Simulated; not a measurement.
**Th₂S in the antiCdI2 structure**

Computed with an electronic-structure code (plane waves, PAW, 420 eV cutoff): PBEsol, scalar-relativistic, no spin polarisation, Γ-centred 10×10×6 mesh, 0.05 eV Gaussian smearing. The datasets are the program's generated set soft_2.

```cif
data_structure
_symmetry_space_group_name_H-M 'P-3m1'
_symmetry_Int_Tables_number 164
_cell_length_a 3.8688
_cell_length_b 3.8688
_cell_length_c 6.4682
_cell_angle_alpha 90.000
_cell_angle_beta 90.000
_cell_angle_gamma 120.000
_cell_volume 83.84
loop_
_atom_site_label
_atom_site_type_symbol
_atom_site_symmetry_multiplicity
_atom_site_Wyckoff_symbol
_atom_site_fract_x
_atom_site_fract_y
_atom_site_fract_z
_atom_site_occupancy
Th1 Th 2 d 0.33333 0.66667 0.26544 1
S1 S 1 a 0.00000 0.00000 0.00000 1
```

This is a trial structure made by placing the elements on a prototype's sites, so it needn't be the stable form.

Q: Which orbitals carry the states at the Fermi level, and how many states are there?

A: Within 0.1 eV of it: Th 6d 62 %, Th 5f 24 % (shares among the projected shells). The density of states at the Fermi level is about 3.6 states/eV per cell, averaged over 0.3 eV.

Density of states (tetrahedra, averaged over 0.3 eV; states/eV per cell of 3 atoms; energy in eV from the Fermi level; projections on Löwdin-orthogonalised atomic orbitals, summed over sites):

```csv
E,total,Th 5f,Th 6d,S 3p,Th 7s,Th 6p
-6.40,0.0,0.0,0.0,0.0,0.0,0.0
-6.10,0.1,0.0,0.0,0.0,0.0,0.0
-5.80,0.9,0.0,0.2,0.5,0.2,0.0
-5.50,4.1,0.1,0.9,2.3,0.5,0.2
-5.20,2.4,0.1,0.5,1.5,0.2,0.1
-4.90,6.0,0.2,1.4,3.9,0.2,0.3
-4.60,6.4,0.3,1.5,4.4,0.0,0.2
-4.30,0.0,0.0,0.0,0.0,0.0,0.0
-4.00,0.0,0.0,0.0,0.0,0.0,0.0
-3.70,0.0,0.0,0.0,0.0,0.0,0.0
-3.40,0.0,0.0,0.0,0.0,0.0,0.0
-3.10,0.0,0.0,0.0,0.0,0.0,0.0
-2.80,0.0,0.0,0.0,0.0,0.0,0.0
-2.50,0.0,0.0,0.0,0.0,0.0,0.0
-2.20,0.5,0.0,0.4,0.0,0.0,0.0
-1.90,1.1,0.0,0.9,0.0,0.1,0.0
-1.60,2.4,0.1,1.6,0.1,0.4,0.1
-1.30,2.0,0.1,1.4,0.1,0.3,0.1
-1.00,3.0,0.3,1.9,0.1,0.4,0.1
-0.70,2.3,0.3,1.5,0.1,0.3,0.1
-0.40,5.2,0.8,3.3,0.2,0.5,0.1
-0.10,3.9,0.8,2.4,0.2,0.3,0.1
0.20,3.3,1.1,1.8,0.2,0.1,0.1
0.50,3.6,1.6,1.5,0.2,0.1,0.0
0.80,3.9,2.1,1.5,0.0,0.0,0.0
1.10,5.5,3.3,1.9,0.1,0.1,0.0
1.40,10.9,7.7,2.6,0.1,0.2,0.0
1.70,14.9,12.7,1.7,0.1,0.1,0.0
2.00,10.8,9.3,1.2,0.1,0.0,0.0
2.30,17.0,15.5,1.2,0.1,0.0,0.0
2.60,16.6,15.4,1.0,0.0,0.0,0.0
2.90,7.0,6.1,0.8,0.0,0.0,0.0
```

A formal count (Th⁴⁺, S²⁻) leaves 6 electrons a formula unit beyond the anions' closed shells. They go into the bands above the anion p states, which fits the metal found.

These numbers lack spin–orbit coupling.

A run of the PBEsol single point behind this (3 atoms in its input) needed 11 s of wall time on 4 threads of Arm Neoverse V1, with a peak memory of 0.58 GiB. Command: `dft run input.yaml --threads 4 --pin off --max-ram 4096MiB --backend cpu --events-out ev --progress --plain --runs-dir out`. The host was shared with other jobs. The program was a development build.
